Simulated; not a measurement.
OsCl4:
```
CELL_PARAMETERS angstrom
      4.05795    -4.33680     0.00000
      4.05795     4.33680     0.00000
      0.00000     0.00000     3.59918
ATOMIC_POSITIONS crystal
  Os 0.00000 0.00000 0.00000
  Cl 0.27888 0.27888 0.00000
  Cl 0.72112 0.72112 0.00000
  Cl 0.18023 0.81977 0.50000
  Cl 0.81977 0.18023 0.50000
```
The run started spin-polarised and ended ferromagnetic.

Relaxed with r²SCAN. Special points in fractions of this cell's reciprocal vectors: Γ (0.000, 0.000, 0.000); Y (-0.500, 0.500, 0.000); C0 (-0.469, 0.531, 0.000); Σ0 (0.469, 0.469, 0.000); Z (0.000, 0.000, 0.500); A0 (0.469, 0.469, 0.500); E0 (-0.469, 0.531, 0.500); T (-0.500, 0.500, 0.500); S (0.000, 0.500, 0.000); R (0.000, 0.500, 0.500).

**Question.** List the band energies nearest the valence-band maximum at these points for r²SCAN in a plane-wave PAW code.

**Answer.** In eV from the valence-band maximum; about four levels below and three above (degenerate sets whole), none deeper than 8.9 eV; points with the same levels are listed once.

```csv
k,below,above
Γ ↑,-1.36 -1.30 -0.58 -0.08,2.75 3.41 5.82
Y ↑,-1.49 -1.45 -0.09 0.00,2.73 2.75 7.34
C0 ↑,-1.49 -1.45 -0.09 0.00,2.73 2.78 7.35
Z ↑,-1.93 -1.19 -0.48 -0.18,2.56 2.91 7.39
A0 ↑,-1.56 -1.17 -0.66 -0.43,2.58 3.48 6.51
T ↑,-1.56 -1.17 -0.66 -0.43,2.58 3.46 6.50
S ↑,-1.44 -1.37 -0.37 -0.16,2.75 3.56 7.35
R ↑,-1.83 -1.18 -0.56 -0.48,2.58 3.58 7.62
Γ ↓,-1.42 -1.07 -0.98 -0.96,1.23 1.29 3.27
Y ↓,-2.04 -1.44 -1.09 -1.01,1.30 1.67 2.96
C0 ↓,-2.06 -1.44 -1.09 -1.01,1.30 1.66 2.98
Z ↓,-2.49 -1.64 -1.60 -0.58,1.09 1.40 3.09
A0 ↓,-2.07 -1.52 -1.24 -0.56,0.96 1.00 3.20
T ↓,-2.07 -1.53 -1.23 -0.56,0.96 1.00 3.20
S ↓,-1.62 -1.28 -1.02 -0.97,1.23 1.35 3.27
R ↓,-2.10 -1.52 -1.50 -0.57,0.94 1.09 3.20
```

Space group Cmmm. The workflow started from a Materials Project entry (that database holds measured and hypothetical structures alike); the Crystallography Open Database files this formula in space group No. 65, but the cells were not matched. Its standing as an ambient phase is unchecked. The r²SCAN relaxation kept the symmetry of its start; its stability against distortions is not shown here. The final state is ferromagnetic, chosen from 5 collinear starts compared on coarse meshes (the four antiferromagnetic ones came out slightly lower in energy, but near-ties went to the first, ferromagnetic start), so it is not the lowest order found. Other orbital occupations within this spin state were not tried. No Hubbard U is applied. A crystal of weakly bound chains computed without a dispersion correction: the cell and the soft elastic constants depend strongly on that. Spin–orbit coupling is left out wherever it is not named.

Potentials: the later of the program's two PAW sets.
